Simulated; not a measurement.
## Stress against strain in As

```xyz
2
Lattice="1.8797 1.0853 3.4858 -1.8797 1.0853 3.4858 0.0000 -2.1705 3.4858" Properties=species:S:1:pos:R:3 pbc="T T T"
As    0.0000    0.0000    2.3795
As    0.0000    0.0000    8.0779
```

Atoms are numbered in the order listed.

Structure: COD 9009651, as refined from experiment and not relaxed.

Theory: DFT, LDA, all-electron LAPW, scalar-relativistic.

Numerical set-up: a Γ-centred 13×13×13 k mesh, Fermi–Dirac smearing of 0.05 eV, basis error target 1 meV/atom, no spin polarisation.

The strain is applied along the Cartesian axes of the cell as listed (γ is the engineering shear, twice εxy = εyz = εzx). Fractional coordinates are held (clamped ions).

σ is the change of stress from the unstrained cell, whose pressure is -1.50 GPa (positive in compression); in σ tension is positive, so slopes are stress–strain coefficients at that pressure. In a metal the k mesh adds noise.

Only quantities that a quadratic follows smoothly over the whole series are listed; rougher ones are left out.

```
      γ  σxy (GPa)  σyz (GPa)
-0.0200      -0.40      -1.51
 0.0000       0.00       0.00
 0.0100       0.20       0.74
 0.0200       0.39       1.45
```

Q: Fit the series and read off the stiffness at zero strain.

A: Least-squares fits y = p0 + p1 x + p2 x² to the rows give σxy (GPa): p1 = 19.8, p2 = -16; σyz (GPa): p1 = 74.1, p2 = -82.

Q: One run, at γ = -0.0100, is withheld. Predict its row.

A: The fits give -0.20, -0.75; the run gave -0.20, -0.75.

Timing: 5 timed runs behind this (inputs of 2 atoms) took 48 s to 5.9 min of wall time each (median 5.7 min), on one thread of Arm Neoverse V1 or Intel Xeon 6975P-C (Granite Rapids). Launch command: `dft run input.yaml --threads 1 --pin off --max-ram 3072MiB --backend cpu --events-out ev --progress --plain --runs-dir out`. The hosts were shared, and the program was a development build.
